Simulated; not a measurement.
Problem. Each is relaxed and computed with plane-wave PAW r²SCAN. Which is the only metal?
A. BaAlGeH, P3m1 (Ba on 1b, Al on 1a, Ge on 1c, H on 1a)
B. GePt2, P-62m (Ge on 2c, Ge on 1b, Pt on 3g, Pt on 3f)
C. BaGaGeH, P3m1 (Ba on 1b, Ga on 1a, Ge on 1c, H on 1a)
D. GaGeTe, R-3m (Ga on 6c, Ge on 6c, Te on 6c)

Solution. B, GePt2, P-62m (Ge on 2c, Ge on 1b, Pt on 3g, Pt on 3f). GePt2: metal; BaGaGeH: gap 0.56 eV; GaGeTe: gap 0.60 eV (direct); BaAlGeH: gap 1.02 eV (indirect). Standing as an ambient phase not checked: GePt2, P-62m (Ge on 2c, Ge on 1b, Pt on 3g, Pt on 3f); BaGaGeH, P3m1 (Ba on 1b, Ga on 1a, Ge on 1c, H on 1a); GaGeTe, R-3m (Ga on 6c, Ge on 6c, Te on 6c); BaAlGeH, P3m1 (Ba on 1b, Al on 1a, Ge on 1c, H on 1a). Weakly bound layers, chains or molecules computed without a dispersion correction, so cells and soft constants are ill determined: GaGeTe, R-3m (Ga on 6c, Ge on 6c, Te on 6c). All cells were relaxed under the symmetry of their starts (and spin orders); stability against distortions was not tested throughout. Rows with no word on spin ran without spin polarisation. Scalar-relativistic: spin–orbit coupling is off unless named, which matters more the heavier the elements.

Potentials: the later of the program's two PAW sets.
